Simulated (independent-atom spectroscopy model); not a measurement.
Simulated without chemical shifts from Dirac-Slater cross sections, dipole angular factors and TPP-2M paths; analyser transmission is flat. The TPP-2M gap parameter is set to 0, which shortens the paths if the solid is an insulator. Listed are full shells bound by more than 14 eV, with kinetic energy above 150 eV and area above 1 % of the strongest (a doublet is listed only if both partners pass the cuts on binding and kinetic energy, and then whole if its stronger partner passes 1 %); Auger lines and the 2s levels of N, O and F are left out, and shallow levels are bands in real solids. Conditions: photon energy 1486.7 eV, 60° between source and analyser; density 8.344 g/cm³.

Q: Every element of the compound shows at least one peak. Which elements are present, and in what ratio?

```
binding energy (eV)  relative intensity
               23.9                14.6
               24.9                10.2
               47.2                12.9
               82.3                 6.3
               83.6                24.2
              137.1                 7.2
              150.5                15.6
              284.1                 5.4
              322.4                 2.5
              396.0                 2.0
              484.9               100.0
              493.2                68.7
              638.7                55.0
              649.9                28.2
              714.6                54.9
              756.5                25.7
              769.1                24.1
              884.7                16.7
             1241.1                21.4
             1276.9                13.5
```

In this model the signal per atom, relative to the largest, is 0.780 for the peak at 484.9, 0.429 for the peak at 638.7, 1.00 for the peak at 1241.1.

A: TbMn₆Sn₆. Assignments: 23.9 Sn 4d5/2, 24.9 Sn 4d3/2, 47.2 Mn 3p, 82.3 Mn 3s, 83.6 Sn 4p, 137.1 Sn 4s, 150.5 Tb 4d, 284.1 Tb 4p3/2, 322.4 Tb 4p1/2, 396.0 Tb 4s, 484.9 Sn 3d5/2, 493.2 Sn 3d3/2, 638.7 Mn 2p3/2, 649.9 Mn 2p1/2, 714.6 Sn 3p3/2, 756.5 Sn 3p1/2, 769.1 Mn 2s, 884.7 Sn 3s, 1241.1 Tb 3d5/2, 1276.9 Tb 3d3/2. Intensity over signal per atom gives Sn 100.0/0.780 ≈ 130, Mn 55.0/0.429 ≈ 130, Tb 21.4/1.00 ≈ 21, in the ratio 6 : 6 : 1.
